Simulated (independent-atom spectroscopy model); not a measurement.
# Angle-resolved photoemission from 2 nm VO₂ on SiC

Simulated: angle-resolved photoelectron peak ratio of a uniform film on a substrate, with effective attenuation lengths from TPP-2M inelastic mean free paths (nominal band gaps) corrected for elastic scattering by the single-scattering albedo, Dirac-Hartree-Slater cross sections, magic-angle geometry in the dipole approximation. Angles are from the surface normal. Film VO₂ (4.17 g/cm³) on SiC (3.21 g/cm³), photon energy 1486.7 eV, peaks V 2p3/2 (film) and C 1s (substrate).

Attenuation lengths: 1.76 nm for the film peak in the film, 2.11 nm for the substrate peak in the film and 2.32 nm in the substrate.

The ratio is R = R∞·[1 − exp(−d/(L_f cos θ))]/exp(−d/(L_s cos θ)), with L_f and L_s the first two lengths and R∞ = 2.983 the ratio of the bulk signals, which holds the third.

| emission angle (°) | film/substrate ratio |
| --- | --- |
| 0 | 5.23 |
| 10 | 5.35 |
| 20 | 5.74 |
| 30 | 6.52 |
| 40 | 7.96 |
| 45 | 9.12 |
| 50 | 10.8 |
| 55 | 13.4 |
